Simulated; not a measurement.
A N vacancy in β-Si3N4, 41 atoms, charge +1

Theory: DFT, PBEsol, PAW, plane waves.

Command:

```sh
dft run in.yaml --threads 2 --pin off --max-ram 30400MiB --runs-dir r --events-out ev --progress --plain --backend cuda --devices 0, --max-vram 18GiB
```

The input less its lattice and atoms (starting moments on atoms near the defect: 2 μB in all):

```yaml
crystal:
  symmetry: { detect: false }
kpoints:
  mp_grid: { grid: [1, 1, 1], shift: [0.25, 0.25, 0.25] }
hamiltonian:
  xc: pbesol
total_charge: 1
magnetization:
  spin_polarized: true
scf:
  occupations: { method: fermi_dirac, width: 0.01 }
relax:
  f_tol: 0.03
  max_steps: 80
  escape_saddle: false
  adjacent_minimum: "off"
output:
  forces: true
  eigenvalues: true
  populations: true
  charged_corrections: { epsilon: 8 }
```

Start:

```xyz
41
Lattice="7.6247 0.0000 0.0000 -3.8124 6.6032 0.0000 0.0000 0.0000 8.7313" Properties=species:S:1:pos:R:3 pbc="T T T"
Si   -1.5975    5.0723    0.7213
Si   -1.6092    5.0613    3.6265
Si   -1.5690    5.0763    6.5376
Si    0.2286    2.6803    0.7330
Si    0.1828    2.6664    3.6564
Si    0.2299    2.7175    6.5672
Si    1.4094    5.4360    0.7201
Si    1.3877    5.4675    3.6353
Si    1.3894    5.4482    6.5422
Si    5.4395    1.5668    2.2306
Si    5.3895    1.5249    5.0962
Si    5.3752    1.5331    8.0077
Si    3.5831    3.9038    2.1835
Si    3.6112    3.9320    5.1174
Si    3.5936    3.9214    8.0183
Si    2.4075    1.1299    2.1895
Si    2.4155    1.1604    5.0807
Si    2.4355    1.1246    8.0381
N    -0.0299    4.3880    0.7299
N     0.0027    4.4311    6.5827
N     3.7830    2.2225    2.1964
N     3.8204    2.2099    5.0684
N     3.7967    2.1971    8.0202
N     2.3976    0.2111    0.7366
N     2.3951    0.1844    3.6287
N     2.3918    0.2043    6.5310
N     6.2257    1.9993    0.7315
N     6.2518    1.9477    3.6533
N     6.2362    1.9753    6.5376
N     2.7629    4.4453    0.7072
N     2.7541    4.4241    3.6378
N     2.7698    4.4675    6.5036
N     1.4068    6.4576    2.1594
N     1.4004    6.3945    5.0708
N     1.4305    6.4189    8.0135
N    -2.4485    4.6457    2.1626
N    -2.4498    4.5921    5.0650
N    -2.4490    4.6002    7.9924
N     1.0639    2.1821    2.1989
N     1.0080    2.1845    5.1087
N     1.0118    2.1936    8.0000
```

Steps:

```tsv
step	energy less the first (eV)	largest force component (eV/Å)
start	0.000	2.325
1	-0.520	1.204
2	-0.792	0.095
3	-0.797	0.058
4	-0.798	0.028
```

A structure on the way, about -0.79 eV from the start:

```
Si N
1.0
     7.62472    0.00000    0.00000
    -3.81236    6.60320    0.00000
     0.00000    0.00000    8.73130
Si N
18 23
Direct
  0.17282 0.76787 0.08345
  0.17290 0.76246 0.41641
  0.17348 0.76789 0.74971
  0.23034 0.40588 0.08347
  0.23303 0.40864 0.41665
  0.23097 0.40541 0.74998
  0.59360 0.82605 0.08290
  0.59847 0.83234 0.41665
  0.59350 0.82599 0.75056
  0.82573 0.23504 0.24956
  0.82600 0.23526 0.58419
  0.82441 0.23266 0.91681
  0.76540 0.59299 0.24953
  0.76583 0.59324 0.58388
  0.76869 0.59421 0.91685
  0.40643 0.17363 0.25012
  0.40647 0.17336 0.58333
  0.40634 0.17545 0.91690
  0.33270 0.66678 0.09152
  0.33267 0.66613 0.74113
  0.66539 0.33400 0.25066
  0.66560 0.33423 0.58240
  0.66646 0.33438 0.91682
  0.32764 0.03097 0.08374
  0.33218 0.02487 0.41666
  0.32874 0.03083 0.74998
  0.96929 0.29985 0.08377
  0.97167 0.30587 0.41664
  0.96976 0.29975 0.75017
  0.70219 0.67270 0.08342
  0.69420 0.66978 0.41666
  0.70211 0.67278 0.75031
  0.66700 0.97104 0.24902
  0.66793 0.97130 0.58468
  0.66430 0.96956 0.91674
  0.02882 0.69675 0.25149
  0.02924 0.69697 0.58199
  0.03039 0.69750 0.91636
  0.30117 0.33296 0.25181
  0.30084 0.33211 0.58155
  0.30267 0.33422 0.91706
```

End:

```xyz
41
Lattice="7.6247 0.0000 0.0000 -3.8124 6.6032 0.0000 0.0000 0.0000 8.7313" Properties=species:S:1:pos:R:3 pbc="T T T"
Si   -1.6076    5.0758    0.7289
Si   -1.5893    5.0479    3.6381
Si   -1.6067    5.0751    6.5486
Si    0.2092    2.6798    0.7279
Si    0.2153    2.6850    3.6391
Si    0.2097    2.6787    6.5495
Si    1.3763    5.4514    0.7238
Si    1.3884    5.4876    3.6382
Si    1.3748    5.4503    6.5533
Si    5.3979    1.5483    2.1765
Si    5.3982    1.5473    5.1005
Si    5.4019    1.5315    8.0040
Si    3.5818    3.9181    2.1783
Si    3.5824    3.9184    5.0987
Si    3.5961    3.9241    8.0041
Si    2.4363    1.1510    2.1824
Si    2.4376    1.1508    5.0950
Si    2.4266    1.1610    8.0045
N    -0.0068    4.4020    0.7945
N    -0.0071    4.4000    6.4787
N     3.8018    2.2085    2.1906
N     3.8026    2.2087    5.0855
N     3.8077    2.2068    8.0043
N     2.3813    0.2076    0.7308
N     2.4321    0.1755    3.6383
N     2.3857    0.2073    6.5471
N     6.2523    1.9708    0.7296
N     6.2421    2.0079    3.6390
N     6.2530    1.9687    6.5480
N     2.7904    4.4426    0.7293
N     2.7471    4.4256    3.6386
N     2.7887    4.4401    6.5481
N     1.3817    6.4096    2.1720
N     1.3806    6.4091    5.1047
N     1.3756    6.3983    8.0043
N    -2.4301    4.6020    2.1948
N    -2.4294    4.6030    5.0827
N    -2.4313    4.6131    8.0038
N     1.0292    2.2036    2.1958
N     1.0294    2.2024    5.0821
N     1.0293    2.2041    8.0043
```

Self-consistency was reached.

Time: 36 s of wall time on one NVIDIA H100 with 2 processor threads, on a host shared with other runs; peak host memory 1.2 GiB.

Task: How much energy did the relaxation gain, and which atom moved most?

Result: 0.80 eV in 4 steps, from a start with small random displacements; atom 20 (N) moved 0.11 Å, the median atom 0.04 Å (drift of the whole cell removed).

The moment started at 2 μB and ended at 0.0 μB; no other spin state is shown. The program warned that the state may not be the lowest. The one k point has no symmetry partners, which can distort the end along one axis.
